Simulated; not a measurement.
SiW3 in space group Fm-3m (No. 225; Si on 4a, W on 4b, W on 8c) at seven volumes, plane-wave PAW PBEsol, scaled uniformly. One row is withheld.

```
V (Å³/atom)  P (GPa)
-----------  -------
13.469         32.79
13.913         20.09
14.357          9.25
14.801          0.00
15.245         -7.91
15.689        -14.67
16.133             ?
```

Fit the shown pressures and predict the withheld one.

Third-order Birch–Murnaghan: P = (3/2)B₀(x^(7/2) − x^(5/2))[1 + (3/4)(B′ − 4)(x − 1)] with x = (V₀/V)^(2/3). Least squares on the six rows gives V₀ = 14.801 Å³/atom, B₀ = 284.8 GPa, B′ = 4.23. At V = 16.133, x = 0.9442 and P = -20.46 GPa. The run itself gave -20.24 GPa.

The cell is a constructed one: a structure type filled with these elements; neither database checked (COD, Materials Project) lists it. Whether it is the stable phase at ambient conditions was not checked. The cell was relaxed with PBEsol under the symmetry of its start; its stability against distortions is not shown here. The run is not spin-polarised. Scalar-relativistic: spin–orbit coupling is off unless named, which matters more the heavier the elements.

Potentials: the earlier of the program's two PAW sets. The files were generated under PBE; for other functionals the program regenerates the frozen cores, and for LDA and PBEsol the local potential too.
